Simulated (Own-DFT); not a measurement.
# Energy and forces against displacement in twinned zincblende GaAs, 48 atoms (As24Ga24)

These are calculations, not measurements. The program, named Own-DFT, is a retired in-house plane-wave density functional code that no person has reviewed. Each row is one single-point run on a periodic cell that was not relaxed, without spin or spin-orbit coupling.

Settings of every run: PBE; PseudoDojo norm-conserving scalar-relativistic files; cutoff 42 hartree; 4 x 4 x 2 k mesh centred on Gamma; Fermi-Dirac smearing of 0.1 eV.

Known limits: forces on such cells moved up to 12 meV/angstrom on a denser k mesh; stress not checked against mesh or cutoff.

Cell vectors in Å: (5.653, -5.653, 0.000); (0.000, 5.653, -5.653); (11.307, 11.307, 11.307). In each run every atom was moved at random and independently from its ideal site; u is the rms move along one axis. E is the free energy for each atom above the fitted value at u = 0, and F the rms of the force components.

| run | u (Å) | E (meV/atom) | F (eV/Å) | largest force (eV/Å) | P (GPa) |
|---|---|---|---|---|---|
| 1 | 0.0302 | 15.6 | 0.398 | 1.20 | 3.59 |
| 2 | 0.0317 | 15.4 | 0.394 | 1.36 | 3.59 |
| 3 | 0.0591 | 52.4 | 0.748 | 2.33 | 4.07 |
| 4 | 0.0619 | ? | ? | ? | ? |
| 5 | 0.1031 | 190.9 | 1.611 | 5.33 | 6.09 |
| 6 | 0.1039 | 157.1 | 1.351 | 4.38 | 5.45 |
| 7 | 0.1080 | 188.0 | 1.652 | 5.81 | 5.91 |

## Worked fit

For small independent moves the energy grows as E = (3/2) K u², with K the mean stiffness felt by one atom. The runs with u up to 0.11 Å give K = 10.7 ± 0.5 eV/Å², with residuals divided by u² + 0.0006 Å², since the noise grows with the moves. The scatter is 4.0 meV/atom at u = 0.05 Å. The forces follow F = G u with G = 13.8 eV/Å²; no force at u = 0 is resolved. G exceeds K because the moves of its neighbours add to the force on an atom, and stiffness differs between atoms. The pressure follows P = 3.36 + 222 u² GPa: at fixed volume, shortened bonds push harder than stretched ones pull.

## Withheld run

Question: what energy and rms force should run 4 give?

The fit gives 61 ± 7 meV/atom and about 0.85 eV/Å. The calculation gave 48.6 meV/atom and 0.692 eV/Å. This run lies off the fit, by chance or by something that the fit leaves out.
